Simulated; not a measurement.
# Cd2Se3 and its competing phases

Computed with DFT PBE, scalar-relativistic, plane waves, PAW. Settings: cutoff 420 eV, Γ-centred meshes spaced at most about 0.3 Å⁻¹, and about 0.25 Å⁻¹ or finer for metals (2π included), Gaussian smearing. No spin polarisation.

Energies over the elements count from the elements' standard structures at the same level, with no fitted energy shifts.

All energies are static (0 K, no zero-point motion). The reference form of Se is held partly by dispersion forces, which this level lacks.

The competitors are the elements and 2 reference phases of this chemical system (from databases or known types: CdSe, CdSe2), relaxed at the same level; other known phases may be missing.

The candidate was reached from: random cell.

```cif
data_structure
_symmetry_space_group_name_H-M 'P4/mmm'
_symmetry_Int_Tables_number 123
_cell_length_a 4.1389
_cell_length_b 4.1389
_cell_length_c 10.0300
_cell_angle_alpha 90.000
_cell_angle_beta 90.000
_cell_angle_gamma 90.000
_cell_volume 171.82
loop_
_atom_site_label
_atom_site_type_symbol
_atom_site_symmetry_multiplicity
_atom_site_Wyckoff_symbol
_atom_site_fract_x
_atom_site_fract_y
_atom_site_fract_z
_atom_site_occupancy
Cd1 Cd 1 b 0.00000 0.00000 0.50000 1
Cd2 Cd 1 d 0.50000 0.50000 0.50000 1
Se1 Se 1 a 0.00000 0.00000 0.00000 1
Se2 Se 2 g 0.00000 0.00000 0.23761 1
```

Question: Where does it stand against these competitors?

Answer: Not stable. Its formation energy is 0.356 eV/atom. The lowest competing mixture at this composition is this:

| phase | space group | source | share of atoms | ΔE_f (eV/atom) |
| --- | --- | --- | --- | --- |
| Se | - | element | 0.2000 | 0.000 |
| CdSe | F-43m (No. 216) | Materials Project | 0.8000 | -0.633 |

The mixture lies at -0.506 eV/atom, and the candidate lies 0.86 eV/atom above it. The candidate matches no cell in the subsets of the Crystallography Open Database and the Materials Project at hand. A phase this far over the hull is unlikely to be made. It holds Se–Se units of three or more atoms (shortest 2.38 Å).
